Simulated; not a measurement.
**SrHg5: settings compared**

Launch command:

```bash
dft run input.yaml --threads 1 --pin off --max-ram 2560MiB --backend cpu --events-out ev --progress --plain --runs-dir out
```

input.yaml:

```yaml
crystal:
  lattice:
    - [6.38400696, -0.00407062, 4.571e-05]
    - [-3.19552857, 5.52903828, -0.00108292]
    - [3.556e-05, -0.00094375, 4.92246154]
  atoms:
    - { symbol: Hg, position: [0.308122, 0.680754, 0.037481] }
    - { symbol: Hg, position: [0.664678, 0.310056, 0.993653] }
    - { symbol: Sr, position: [0.995083, 0.952723, 0.011563] }
    - { symbol: Hg, position: [0.52316, 0.017495, 0.501975] }
    - { symbol: Hg, position: [0.521175, 0.510461, 0.519922] }
    - { symbol: Hg, position: [0.990825, 0.496232, 0.461936] }
kpoints:
  mp_grid: { grid: [3, 3, 4], shift: [0.5, 0.5, 0.0] }
magnetization:
  spin_polarized: false
scf:
  occupations: { method: fermi_dirac, width: 0.0857 }
hamiltonian:
  pseudopotentials: { kind: paw }
  xc: pbesol
basis:
  ecutwfc: 420
output:
  forces: true
  stress: true
  eigenvalues: true
  write_density: true
  write_potential: true
  elf: true
  volumetric_format: npy
```

Origin of the cell: a known structure type with other elements, at an estimated volume, so it need not be a known compound.

Output of this run (shortened):

```
Pseudopotentials: kind: paw
Pseudopotential: Hg, paw, valence charge 20, recommended cutoff 420 eV (normal), Hg.paw
Pseudopotential: Sr, paw, valence charge 10, recommended cutoff 420 eV (normal), Sr.paw
Functional definition: PBEsol
  exchange = pbesol_x
  correlation = pbesol_c
Crystal: 6 atoms, lattice volume = 173.686 Å³
Basis set: ecut = 420 eV, 3443 PW (Γ), exchange–correlation on 90×90×72 points (8 copies of the dense FFT grid, shifted against one another)
Bands: 66, of which v1, the nominal top of the filled ones, is band 55 counted from 1 (54 counted from 0)
Symmetry: 1 space group operations
Space group: P1 (ITA 1), of the structure as read, at distance tolerance 5.6e-5 Å
k-points: 19 of 36 (time reversal used)
[… 4 lines left out …]
Initial density: superposition of atomic densities (neutral atoms: chi_scale 0, normalization atom), corrected by the library's trained network
Functional: x = pbesol(κ = 0.804, μ = 0.123457), c = pbesol(β = 0.046)
SCF iter   1: F=—  HF=-71833.213334 eV  Δρ=2.99e-3  dr2=2.16e-2  defer=14
SCF iter   2: F=—  HF=-71833.221207 eV  Δρ=2.32e-3  dr2=9.24e-3  defer=20
SCF iter   3: F=—  HF=-71833.218422 eV  Δρ=6.80e-4  dr2=1.21e-3  defer=20
SCF iter   4: F=—  HF=-71833.218107 eV  Δρ=1.49e-4  dr2=8.15e-5  defer=20
SCF iter   5: F=—  HF=-71833.218055 eV  Δρ=8.02e-5  dr2=1.80e-5  defer=20
SCF iter   6: F=—  HF=-71833.218051 eV  Δρ=2.32e-5  dr2=1.34e-6  defer=20
SCF iter   7: F=—  HF=-71833.218050 eV  Δρ=6.51e-6  dr2=1.00e-7
SCF iter   8: F=-71833.218050 eV  HF=-71833.218050 eV  Δρ=2.18e-6  dr2=1.07e-8
SCF 1 converged in 8 iterations: F = -71833.218050 eV  dr2 = 1.07e-8
SCF converged after 8 iterations
Free energy (F): -71833.218050 eV
Harris-Foulkes:  -71833.218050 eV  (|F-HF|=3.36e-9)
Internal energy: -71833.152965 eV  (E = F + TS)
E sigma→0 (E₀):  -71833.185508 eV
Entropy (-TS):   -0.065085 eV (-10.848 meV/atom)
Fermi energy:    11.654333 eV
--- Per-component energies (eV) ---
  E_band       = -2353.957417
  E_kinetic    = 3262.192605
  E_local      = -17055.526185  (includes V_loc(G=0)·N_el)
  E_nonlocal   = 581.045494
  E_hartree    = 7294.457065
  E_xc         = -1265.804864
  E_vxc        = -1469.123999  (∫ρ·V_xc dr)
  E_paw        = -51647.196806  (= ΣΔE_a)
  E_vpaw       = -2261.463812  (= ΣTr[D̂ρ^β])
  E_aug_tail   = 0.004460  (compensation charges beyond the density's cutoff)
  E_ewald      = -13004.102337
  E_core_change = 1.777604  (= ΣΔE_core)
  E_smearing   = -0.065085  (= −TS)
  Σ components = -71833.218050   (vs F -71833.218050, Δ=0.00e0)
--- Forces (eV/Å), atoms counted from 1 ---
  atom   1  Hg     0.702496    -0.023440    -0.850030
  atom   2  Hg    -0.226443     0.098460    -0.120486
  atom   3  Sr    -0.221747     0.117095    -0.068036
  atom   4  Hg     0.048214    -0.437314     0.150908
  atom   5  Hg    -0.343151     0.252776     0.057035
  atom   6  Hg     0.040547    -0.007596     0.830604
  max |Σ_I F_I| component: 8.49e-5 eV/Å
--- Stress (GPa, compression-positive) ---
       -1.703571      -0.437683      -0.399072
       -0.437682      -2.346001      -0.230981
       -0.399072      -0.230981      -1.361520
  P = ⅓ Tr σ = -1.8037 GPa (-18.037 kbar)
```

The same input was run again with these changes:

1. `basis.xc_grid` default → 4
2. `kpoints.mp_grid.grid` [3, 3, 4] → [4, 4, 5]; `scf.eigensolver.kind` default → davidson; `basis.precision` default → f64
3. `scf.algorithm` default → density_mixing; `scf.occupations.method` fermi_dirac → cold; `scf.occupations.width` 0.0857 → 0.3; `scf.lower_state_search` default → light
4. `hamiltonian.hubbard` default → { sites: [{ species: Hg, l: p, u_eff: 20.0 }] }; `scf.max_iter` default → 60

```
 run        end  SCF iterations  P (GPa)  max force component (eV/Å)  moment (μB)  ΔE(σ→0) (meV/atom)
base  converged               8    -1.80                       0.850            –                   0
   1  converged               8    -1.80                       0.850            –                0.00
   2  converged               7    -1.73                       0.891            –               -3.88
   3  converged               8    -1.81                       0.850            –                1.31
   4  converged              13    35.42                       2.986            –                   –
```

Energies are compared only where functional, datasets, charge and starting cell are the same.

Not properties of the system: run 4 (an enormous U).

Caveats of the base run: no spin-orbit coupling, though heavy elements are present; the k mesh is coarse if the cell is a metal.

Run 3: wide smearing.

The base run took 33 s on 1 thread of Arm Neoverse V1, on a shared host, peak memory 0.45 GiB, from the program's own first density.
